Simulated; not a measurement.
Geometry optimisation: input, command and trajectory.

```yaml
crystal:
  lattice:
    - [-3.8298254624, -3.8724108142, -0.0042371188]
    - [-0.0003806629, 3.8770285959, 3.8763503451]
    - [-3.7320391452, 3.7703873782, -3.7693284645]
  atoms:
    - { symbol: Cu, position: [0.997536481, 0.9993155706, 0.9910821586] }
    - { symbol: Cu, position: [0.8357376105, 0.1681110746, 0.6712000995] }
    - { symbol: Cu, position: [0.3295994868, 0.1650744484, 0.668906713] }
    - { symbol: Cu, position: [0.9978276658, 0.4990862073, 0.9909179807] }
    - { symbol: Cu, position: [0.8357074697, 0.668142893, 0.6711917789] }
    - { symbol: Cu, position: [0.3294955882, 0.6650875812, 0.668991367] }
    - { symbol: Pt, position: [0.4986966956, 0.9996920321, 0.9856292508] }
    - { symbol: Pt, position: [0.6668167641, 0.3336490207, 0.340321207] }
    - { symbol: Pt, position: [0.1641181915, 0.3323183543, 0.3402268646] }
    - { symbol: Pt, position: [0.4990021104, 0.4997742225, 0.9856152794] }
    - { symbol: Pt, position: [0.6667587596, 0.8336375032, 0.3404009664] }
    - { symbol: Pt, position: [0.1640839068, 0.8322875184, 0.3402335514] }
  symmetry: { detect: false }
basis:
  ecutwfc: 420
kpoints:
  mp_grid: { grid: [5, 4, 3] }
hamiltonian:
  xc: pbe
scf:
  occupations: { method: gaussian, width: 0.1 }
  lower_state_search: "off"
output:
  forces: true
  stress: true
  eigenvalues: true
relax:
  adjacent_minimum: "off"
  f_tol: 0.04
  max_steps: 25
  cell: { stress_tol: 0.3 }
```

```bash
dft run input.yaml --threads 4 --pin off --max-ram 9216MiB --backend cpu --events-out ev --progress --plain --runs-dir out
```

All numbers below come from an electronic-structure code, DFT PBE, scalar-relativistic, plane waves, PAW.

Of 4 frames 3 are shown, positions in Å and forces in eV/Å; the SCF threshold varies from step to step. Steps run on the plane waves of an earlier cell, with a Pulay correction in the pressure. The basis is chosen afresh for the last frame, the zero of the energies, and at times for earlier ones too; energy and pressure step there, also at an unchanged geometry.

```xyz
12
Lattice="-3.8298 -3.8724 -0.0042 -0.0004 3.8770 3.8763 -3.7320 3.7704 -3.7693" Properties=species:S:1:pos:R:3:forces:R:3 pbc="T T T" step=1 free_energy_over_end_meV_per_atom=0.89 pressure_GPa=0.50
Cu   -7.5195    3.7483    0.1338   -0.0099   -0.0352    0.0300
Cu   -5.7057   -0.0539   -1.8819   -0.0669    0.0175   -0.0226
Cu   -3.7588    1.8857   -1.8828    0.0201    0.0482   -0.0478
Cu   -7.5198    1.8071   -1.8047   -0.0071   -0.0241    0.0293
Cu   -5.7058    1.8849    0.0565   -0.0692    0.0164   -0.0225
Cu   -3.7589    3.8250    0.0551    0.0209    0.0427   -0.0467
Pt   -5.5887    5.6609    0.1579    0.0987   -0.0765    0.0821
Pt   -3.8240   -0.0055    0.0077   -0.0666    0.0366   -0.0324
Pt   -1.8984    1.9357    0.0051    0.0214    0.0062   -0.0114
Pt   -5.5896    3.7214   -1.7799    0.1019   -0.0724    0.0820
Pt   -3.8243    1.9335    1.9456   -0.0661    0.0345   -0.0303
Pt   -1.8985    3.8742    1.9431    0.0227    0.0062   -0.0096
12
Lattice="-3.8129 -3.8676 -0.0189 0.0001 3.8865 3.8915 -3.7559 3.7914 -3.7963" Properties=species:S:1:pos:R:3:forces:R:3 pbc="T T T" step=2 free_energy_over_end_meV_per_atom=0.25 pressure_GPa=-0.54
Cu   -7.5258    3.7811    0.1102   -0.0235    0.0078   -0.0118
Cu   -5.7141   -0.0324   -1.9123   -0.0272   -0.0190    0.0170
Cu   -3.7648    1.9047   -1.9054    0.0342    0.0159   -0.0152
Cu   -7.5259    1.8362   -1.8360   -0.0222    0.0151   -0.0116
Cu   -5.7140    1.9110    0.0337   -0.0288   -0.0191    0.0168
Cu   -3.7646    3.8484    0.0402    0.0344    0.0125   -0.0142
Pt   -5.5923    5.6856    0.1487   -0.0624    0.0607   -0.0592
Pt   -3.8293    0.0135   -0.0119    0.0909   -0.0227    0.0267
Pt   -1.9041    1.9475   -0.0036   -0.0137   -0.0438    0.0437
Pt   -5.5930    3.7420   -1.7967   -0.0608    0.0598   -0.0616
Pt   -3.8294    1.9569    1.9338    0.0920   -0.0220    0.0260
Pt   -1.9040    3.8907    1.9421   -0.0132   -0.0449    0.0431
12
Lattice="-3.8075 -3.8632 -0.0196 0.0003 3.8825 3.8890 -3.7524 3.7880 -3.7947" Properties=species:S:1:pos:R:3:forces:R:3 pbc="T T T" step=4 free_energy_over_end_meV_per_atom=0.00 pressure_GPa=0.03
Cu   -7.5193    3.7785    0.1079   -0.0042   -0.0007   -0.0017
Cu   -5.7088   -0.0328   -1.9111   -0.0111   -0.0083    0.0076
Cu   -3.7587    1.9050   -1.9068    0.0147    0.0074   -0.0073
Cu   -7.5195    1.8363   -1.8369   -0.0037    0.0029   -0.0013
Cu   -5.7086    1.9085    0.0336   -0.0118   -0.0086    0.0075
Cu   -3.7584    3.8465    0.0376    0.0144    0.0058   -0.0070
Pt   -5.5894    5.6827    0.1454   -0.0131    0.0077   -0.0078
Pt   -3.8203    0.0127   -0.0110    0.0164   -0.0025    0.0028
Pt   -1.9006    1.9437   -0.0019   -0.0033   -0.0047    0.0065
Pt   -5.5901    3.7412   -1.7989   -0.0118    0.0080   -0.0087
Pt   -3.8201    1.9540    1.9335    0.0166   -0.0023    0.0028
Pt   -1.9004    3.8849    1.9426   -0.0032   -0.0047    0.0065
```

It took 99 s on 4 threads of Arm Neoverse V1 (shared host), peak memory 1.1 GiB.

The k mesh is coarse. Spin–orbit coupling is left out, which can shift energies with elements as heavy as these.